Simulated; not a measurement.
The start is a generated trial cell of Sn in the AFLOW prototype A_tI8_139_h (as in C). Cell shape, volume and atoms are optimised at zero target pressure with r2SCAN (plane waves to 500 eV, PAW, scalar-relativistic). First-step values are on the input's coarse k-mesh.

Input (later rounds restart from its end on a renewed k-mesh):
Input:
```yaml
crystal:
  lattice:
    - [-3.6280308, 3.6280308, 2.0828614]
    - [3.6280308, -3.6280308, 2.0828614]
    - [3.6280308, 3.6280308, -2.0828614]
  atoms:
    - { symbol: Sn, position: [0.17916, 0.17916, 0.35832] }
    - { symbol: Sn, position: [0.82084, 0.17916, 0] }
    - { symbol: Sn, position: [0.17916, 0.82084, 0] }
    - { symbol: Sn, position: [0.82084, 0.82084, 0.64168] }
basis: { ecutwfc: 500, ecutrho_ratio: 4, xc_grid: 4, fft_grid_basis: typed }
kpoints: { mp_grid: { grid: [9, 9, 9] } }
hamiltonian:
  xc: r2scan
  dispersion: none
  pseudopotentials: { kind: paw }
scf: { occupations: { method: fermi_dirac, width: 0.05 } }
relax: { f_tol: 0.01, max_steps: 100, cell: { stress_tol: 0.02 } }
output: { forces: true, stress: true }
```

```json
{
 "largest_initial_force": "0.12 eV/Å, on Sn1, Sn2, Sn3, Sn4 (atoms numbered as listed)",
 "outcome": "The space group stays I4/mmm (No. 139) (the run could not lower it); the end is AFLOW prototype A_tI8_139_h (as in C), with 4 atoms in the primitive cell",
 "energy_released": "0.61 eV/atom",
 "volume_change": "+36.7 %, from 27.42 to 37.47 Å³/atom",
 "Shortest distances (start → end)": "The closest pairs of elements (up to four, under 3.6 Å), start → end: Sn–Sn 2.54 → 2.83 Å",
 "band_gap_at_the_end": "no gap on the sampled points, where the bands overlap only slightly; such a result is sensitive to mesh and level",
 "optimiser_moves": "7"
}
```

Final values are on a 12×12×12 k-mesh of the relaxed cell. No spin polarisation in the result.

The run could not lose the symmetry of its start; a randomly shaken copy of 8 atoms returns to this structure.

The relaxed structure here is a generated cell of Sn: the first start was made by placing the elements on the sites of a structure type, and the end was not matched to a known phase here, so it may be hypothetical. Known forms of Sn include space group No. 141, 227.
